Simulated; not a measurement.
Values for one crystal, relaxed and computed with DFT-r²SCAN with PAW potentials; other levels are named.

| Quantity | Value |
|---|---|
| Volume per atom | 13.19 Å³ |
| Electronic character | metallic (no gap) |
| Pressure derivative B′ | 4.5 |
| Mechanical stability | stable (all eigenvalues of C positive) |
| Formation energy from the elements (no fitted shifts) | -1.17 eV/atom |
| Hill bulk and shear moduli | 215 and 111 GPa |
| Elastic constants (relaxed ions, GPa) | C11 = 343, C12 = 151, C44 = 122 |

Q: Which of these materials gives this?
A) AlNi, Fd-3m (Ni on 8b, Al on 8a)
B) AlRh, CsCl type
C) ZrRh3, I4/mmm (Rh on 2b, Rh on 4d, Zr on 2a)
D) ZrTa, CsCl type

A: B, AlRh, CsCl type

Space group Pm-3m (CsCl type). The cell was built by putting these elements on the sites of the structure type; AlRh is a known compound with this structure. Whether it is the stable phase at ambient conditions was not checked. Symmetry was held in the r²SCAN relaxation; whether a distortion lowers the energy is not shown. No spin polarisation was allowed. As this level gives no gap, shear constants depend on the k-mesh and smearing (Fermi–Dirac, 0.1 eV here). The references are fcc Al and fcc Rh, computed at this level. Spin–orbit coupling is left out wherever it is not named.

Potentials: the earlier of the program's two PAW sets. The files were generated under PBE; for other functionals the program regenerates the frozen cores, and for LDA and PBEsol the local potential too.
